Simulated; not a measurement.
## antifluorite-structured Cm2Ge

The computed numbers are results of PBE, scalar-relativistic (collinear spin) in a plane-wave PAW code at 420 eV, Γ-centred 10×10×10 mesh, 0.05 eV Gaussian smearing; PAW files: the program's generated set soft_2.

```
Cm Ge
1.0
     0.00000    3.50720    3.50720
     3.50720    0.00000    3.50720
     3.50720    3.50720    0.00000
Cm Ge
2 1
Direct
  0.25000 0.25000 0.25000
  0.75000 0.75000 0.75000
  0.00000 0.00000 0.00000
```

The cell came from substitution into a structure type; whether the compound takes it is for experiment to say.

Magnetic state: ferromagnetic, site spin moments Cm 6.91; Ge -0.06 μB.

**Question.** Which orbitals carry the states at the Fermi level, and how many states are there?

**Answer.** Within 0.1 eV of it: Cm 6d 61 %, Cm 5f 30 % (shares among the projected shells). The density of states at the Fermi level is about 2.6 states/eV per cell, averaged over 0.3 eV.

Density of states (tetrahedra, averaged over 0.4 eV; states/eV per cell of 3 atoms; energy in eV from the Fermi level; projections on Löwdin-orthogonalised atomic orbitals, summed over sites):

```tsv
E	total	Cm 5f up	Cm 5f down	Cm 6d up	Cm 6d down	Ge 4p
-4.45	0.2	0.0	0.0	0.1	0.0	0.1
-4.05	1.1	0.3	0.0	0.3	0.0	0.3
-3.65	5.4	4.0	0.0	0.4	0.1	0.6
-3.25	27.5	26.1	0.0	0.4	0.2	0.4
-2.85	5.6	3.5	0.0	0.3	0.4	0.8
-2.45	1.1	0.2	0.0	0.3	0.1	0.4
-2.05	3.0	0.3	0.1	0.6	0.5	1.2
-1.65	3.2	0.2	0.2	0.5	0.7	1.4
-1.25	2.6	0.1	0.2	0.7	0.3	1.1
-0.85	1.6	0.0	0.0	1.0	0.0	0.4
-0.45	1.8	0.0	0.1	1.4	0.2	0.1
-0.05	2.7	0.0	0.7	0.9	0.8	0.1
0.35	8.7	0.0	6.2	1.1	0.8	0.2
0.75	23.1	0.0	20.6	0.8	1.1	0.2
1.15	7.0	0.0	5.0	0.6	0.9	0.2
1.55	2.6	0.0	0.4	0.9	0.8	0.1
1.95	2.8	0.0	0.3	1.0	1.0	0.2
2.35	3.4	0.0	0.2	1.8	0.8	0.2
2.75	3.1	0.0	0.2	1.2	0.8	0.2
3.15	3.4	0.0	0.1	1.5	0.9	0.2
3.55	3.5	0.0	0.1	1.0	1.6	0.2
3.95	2.6	0.0	0.1	0.8	1.1	0.1
4.35	3.0	0.0	0.1	0.8	1.3	0.2
4.75	3.0	0.0	0.1	0.6	1.4	0.2
5.15	2.2	0.0	0.0	0.6	0.8	0.2
```

Without a U the 5f levels of Cm lie too near the Fermi level, so their share of the states there, and what hangs on it, is overstated. Scalar-relativistic only: spin–orbit splittings of the heavy atoms' levels are missing. The run wasn't fully tested for a lower electronic state. Site moments are of spin, integrated over atomic spheres.

Timing: the run behind this (3 atoms in its input, 2 SCF iterations) took 44 s on 2 threads (processor not recorded). The program was a development build.
